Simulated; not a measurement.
The relaxed structure here is a generated cell of Nb: the first start was made by placing the elements on the sites of a structure type, and the end was not matched to a known phase here, so it may be hypothetical. Known forms of Nb include space group No. 229.

A relaxed structure of Nb. Space group I4₁/amd (No. 141), AFLOW prototype A_tI4_141_a (A5, as in Sn). Method: r2SCAN (plane waves to 500 eV, PAW, scalar-relativistic).

Space group I4₁/amd, origin choice 1 (No. 141); a = 5.183 Å, b = 5.183 Å, c = 2.830 Å, α = 90.00°, β = 90.00°, γ = 90.00°

```csv
atom,site,symmetry,x,y,z
Nb,4a,-4m2,0.0000,0.0000,0.0000
```
(The calculation used a cell of 2 atoms; values per cell refer to that cell.)

For Nb, the volume per atom comes out as 19.01 Å³ and the band gap is no gap (metallic). The density of states at the Fermi level is about 0.95 states/eV/atom (0.05 eV Fermi–Dirac broadening, 19×19×19 k-mesh) and the shortest distances comes out as Nb–Nb 2.69 Å. The k-mesh comes out as 19×19×19.

Band energies at high-symmetry points (eV from the Fermi level; labels of this space group; no spin-orbit coupling), from −5 eV up to 1.3 eV:

```tsv
point	energies
Γ	-4.45 -2.74 -2.10 -1.32
X	-3.61 -3.61 -1.79 -1.79 -0.28 -0.28
M	-3.35 -3.35 -1.27 -1.27 0.51 0.51
Z	-2.73 -2.73 -1.82 -0.99 -0.07 0.28
Z0	-2.73 -2.73 -1.82 -0.99 -0.07 0.28
P	-3.28 -3.28 -2.67 -2.67 0.80 0.80
N	-3.62 -3.60 -2.14 -1.39 0.64 1.00 1.06
```

No spin polarisation in the result.

The run could not lose the symmetry of its start: the end is stationary, and may be a saddle point rather than a minimum.

All atoms sit on sites fixed by symmetry, so only the cell could relax.
